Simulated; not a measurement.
Ga2O3:
```
Ga2O3
1.0
    2.99335     0.00000     0.00000
   -1.49668     2.59232     0.00000
    0.00000     0.00000     6.96967
Ga O
2 3
Direct
  0.33333   0.66667   0.20015
  0.66667   0.33333   0.79985
  0.00000   0.00000   0.00000
  0.33333   0.66667   0.69502
  0.66667   0.33333   0.30498
```

This is the PBEsol-relaxed structure. Cartesian axes are those of the cell as given.

Task: All from PBEsol in a plane-wave PAW code, unless another level is named. Give the elastic constants (relaxed ions, GPa).

Result: C11 = 263, C12 = 204, C13 = 18.7, C14 = 18.0, C33 = 21.9, C44 = 17.4.

Task: Predict the highest zone-centre frequency (without LO–TO term).

Result: 540 cm⁻¹.

Space group P-3m1 (La2O3 or Ni2Al3 type). The cell is a constructed one: a structure type filled with these elements; neither database checked (COD, Materials Project) lists it. It is not the phase usual at ambient conditions (space group No. 12, 167). The PBEsol relaxation kept the symmetry of its start. At this level the phase is dynamically unstable (imaginary phonons).

Potentials: the earlier of the program's two PAW sets. The files were generated under PBE; for other functionals the program regenerates the frozen cores, and for LDA and PBEsol the local potential too.
